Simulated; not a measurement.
Name crystals whose computed values (PBE in a plane-wave PAW code) fall in these windows: gap (eV) 3.7 to 5.2; electron conductivity mass (mₑ) 0.28 to 0.39.



```csv
crystal,gap (eV),electron conductivity mass (mₑ)
"MgO, rock salt",4.46,0.34
"AlN, rock salt",4.44,0.39
```
Others may fit too.

Not the usual ambient phase: AlN, rock salt. All cells were relaxed under the symmetry of their starts (and spin orders); stability against distortions was not tested throughout.

Potentials: the earlier of the program's two PAW sets.
